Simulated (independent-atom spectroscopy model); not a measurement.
Model calculation of the refractive index n = 1 − δ + i β from Henke atomic scattering factors, independent atoms; the tables cover 30 eV to 30 keV.

The intended calculation: RbMn₄O₈, density 5.071 g/cm³, photon energy 2984.3 eV.

Q: This was typed. What does the program do?

```yaml
formula: RbMn4O8
density: 5.071   # g/cm3
photon_energy: 2.9843   # eV
```

A: It refuses the input: photon energy outside the tables. The energy was typed in keV where eV is read. The sound input gives δ = 1.093e-04 and β = 9.891e-06.
